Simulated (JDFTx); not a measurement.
Ti(1 0 -1 0) slab cut from bulk Ti (space group P6/mmm, indices of the conventional cell, lattice of the Materials Project entry mp-72, not re-optimised): 6 atoms in 6 planes, a 1x1 cell of 12.91 Å² (|a| = 2.826, |b| = 4.567 Å), 6.5 Å between the outermost planes, cell height 22.6 Å, 8×6×1 k mesh, Fermi smearing 0.01 Ha, no spin polarisation. This isn't the element's usual form at ambient conditions.

Profiles through the double layer of this slab, charged, in CANDLE, water, 1 M KCl; PBE, GBRV ultrasoft potentials, plane waves to 20/100 Ha, JDFTx (a modified build). z is the height above the outermost atoms, φ the plane-averaged electrostatic potential energy of an electron (zero in the bulk liquid), ρ_b the bound charge of solvent and ions, s the cavity shape function (0 in the solid, 1 in the liquid).

| z (Å) | n (e/Å³) | s | φ (eV) | ρ_b (10⁻³ e/Å³) |
|---|---|---|---|---|
| 0.90 | 0.0694 | 0.00 | -3.928 | -0.94 |
| 1.36 | 0.0131 | 0.00 | -1.535 | -20.29 |
| 1.82 | 0.0028 | 0.07 | -0.340 | -23.13 |
| 2.28 | 0.0006 | 0.33 | -0.193 | -2.35 |
| 2.74 | 0.0001 | 0.63 | -0.147 | -0.40 |
| 3.20 | 0.0000 | 0.90 | -0.121 | -0.17 |
| 3.66 | 0.0000 | 1.00 | -0.103 | -0.07 |
| 4.13 | 0.0000 | 1.00 | -0.089 | -0.05 |
| 4.59 | 0.0000 | 1.00 | -0.076 | -0.04 |
| 5.05 | 0.0000 | 1.00 | -0.066 | -0.04 |
| 5.51 | 0.0000 | 1.00 | -0.056 | -0.03 |
| 5.97 | 0.0000 | 1.00 | -0.048 | -0.03 |
| 6.43 | 0.0000 | 1.00 | -0.042 | -0.02 |
| 6.89 | 0.0000 | 1.00 | -0.036 | -0.02 |
| 7.35 | 0.0000 | 1.00 | -0.031 | -0.02 |
| 7.82 | 0.0000 | 1.00 | -0.026 | -0.02 |

Problem. Is the electrode positively or negatively charged, and roughly by how much?

Solution. Positively: σ = 35.4 μC/cm² per face. The liquid's bound charge is of the opposite sign overall, and far from the surface φ decays with the screening length (3.0 Å).
